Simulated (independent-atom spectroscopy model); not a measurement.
X-ray reflectivity of HfO₂ / ZrO₂ / SiC / AlAs / Si

Simulated: specular X-ray reflectivity by Parratt recursion with Névot-Croce roughness and Henke factors; no beam divergence or background; θ is the grazing angle of incidence, not 2θ. Photon energy 10000 eV; layers from the top.

```csv
layer,density (g/cm³),thickness (nm),roughness of its top (nm)
HfO₂,8.5,2.71,0.75
ZrO₂,5.64,21.6,0.62
SiC,3.09,3.4,0.81
AlAs,3.35,4.35,0.76
Si,2.33,substrate,0.4
```

| θ (°) | log₁₀ R |
| --- | --- |
| 0.07 | -0.02 |
| 0.09 | -0.03 |
| 0.11 | -0.04 |
| 0.13 | -0.05 |
| 0.15 | -0.06 |
| 0.17 | -0.07 |
| 0.19 | -0.08 |
| 0.21 | -0.10 |
| 0.23 | -0.12 |
| 0.25 | -0.18 |
| 0.27 | -0.35 |
| 0.29 | -0.99 |
| 0.31 | -1.14 |
| 0.33 | -1.04 |
| 0.35 | -1.17 |
| 0.37 | -1.50 |
| 0.39 | -1.87 |
| 0.41 | -1.78 |
| 0.43 | -1.61 |
| 0.45 | -1.62 |
| 0.47 | -1.82 |
| 0.49 | -2.19 |
| 0.51 | -2.40 |
| 0.53 | -2.20 |
| 0.55 | -2.07 |
| 0.57 | -2.11 |
| 0.59 | -2.29 |
| 0.61 | -2.55 |
| 0.63 | -2.71 |
| 0.65 | -2.68 |
| 0.67 | -2.63 |
| 0.69 | -2.64 |
| 0.71 | -2.69 |
| 0.73 | -2.79 |
| 0.75 | -2.92 |
| 0.77 | -3.11 |
| 0.79 | -3.26 |
| 0.81 | -3.24 |
| 0.83 | -3.13 |
| 0.85 | -3.09 |
| 0.87 | -3.18 |
| 0.89 | -3.42 |
| 0.91 | -3.78 |
| 0.93 | -3.89 |
| 0.95 | -3.66 |
| 0.97 | -3.54 |
| 0.99 | -3.58 |
| 1.01 | -3.79 |
| 1.03 | -4.13 |
| 1.05 | -4.38 |

The reflectivity stays below one half from 0.27° on. Away from its ends the grid shows 6 minima deeper than 0.02 in log₁₀ R, and log₁₀ R is -4.4 at 1.05°.
